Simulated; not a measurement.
RbPrSe₂:
```xyz
4
Lattice="2.1894 1.2641 7.9698 -2.1894 1.2641 7.9698 0.0000 -2.5281 7.9698" Properties=species:S:1:pos:R:3 pbc="T T T"
Rb     0.0000     0.0000     0.0000
Pr     0.0000     0.0000    11.9547
Se     0.0000     0.0000     5.5863
Se     0.0000     0.0000    18.3230
```
The run is spin-polarised, in the one order tried: ferromagnetic.

Relaxed with r²SCAN.

Question: Give charges, moments and volumes of the independent atoms from Bader basins, plane-wave PAW r²SCAN.

Answer: 

| atom | Bader charge (e) | Bader moment (μB) | Bader volume (Å³) |
|---|---|---|---|
| Rb1 | +0.80 | 0.00 | 29.4 |
| Pr2 | +1.82 | 2.08 | 21.0 |
| Se3 | -1.31 | -0.04 | 40.9 |

Space group R-3m. The first step of the workflow began from a Materials Project structure, measured or hypothetical; the Crystallography Open Database files this formula in space group No. 166, but the cells were not matched. Its standing as an ambient phase is unchecked. The r²SCAN relaxation kept the symmetry of its start; its stability against distortions is not shown here. The final state is ferromagnetic, the only order run, not a proven ground state. The cell computed holds one magnetic atom, so no antiferromagnetic order was within reach. Caveat: open 4f shells can settle in a state that is not the lowest. Other orbital occupations within this spin state were not tried. No Hubbard U is applied. Scalar-relativistic: spin–orbit coupling is off unless named, which matters more the heavier the elements.

Potentials: the later of the program's two PAW sets.
